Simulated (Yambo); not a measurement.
Here is the system:

```xyz
8
Lattice="5.1432 0.0000 -0.0003 0.0000 3.1657 0.0000 -0.0040 0.0000 5.4796" Properties=species:S:1:pos:R:3 pbc="T T T"
N      0.6138     1.5829     1.8640
N      0.6015     0.0000     4.5277
N      3.1896     0.0000     0.9103
N      3.2442     1.5829     3.6565
Al     0.0007     1.5829     3.6572
Ga     2.5656     1.5829     1.8358
Ga     2.5634     0.0000     4.5557
Ga     5.1414     0.0000     0.9104
```

Workflow: PBE (stringent potentials; Quantum ESPRESSO, PseudoDojo norm-conserving, 114 Ry, without SOC), then G0W0 in Yambo (2×4×2 Γ-centred k mesh, bands 13 to 316 and a 12 Ry block in the screening, 316 bands in G with the Bruneval-Gonze terminator, plasmon pole fitted at 27.2 eV).

### Question
Give the PBE and G0W0 gaps between the band edges found on this mesh, and say where the edges lie.

### Answer
Edges: Γ → Γ. PBE: 2.45 eV; G0W0: 3.50 eV. Nearest settings tried, and what they do to the gap: 179 bands in G: +13 meV; 179 bands in W, 179 bands in G: +20 meV; 7 Ry block (191 vectors against 459): -114 meV. Not varied: mesh. So the settings aren't converged at that level. Spin-orbit splittings are left out.

Geometry relaxed with PBEsol.

The structure is a Materials Project entry; no match was found in the copy of COD used, and its stability was not checked.
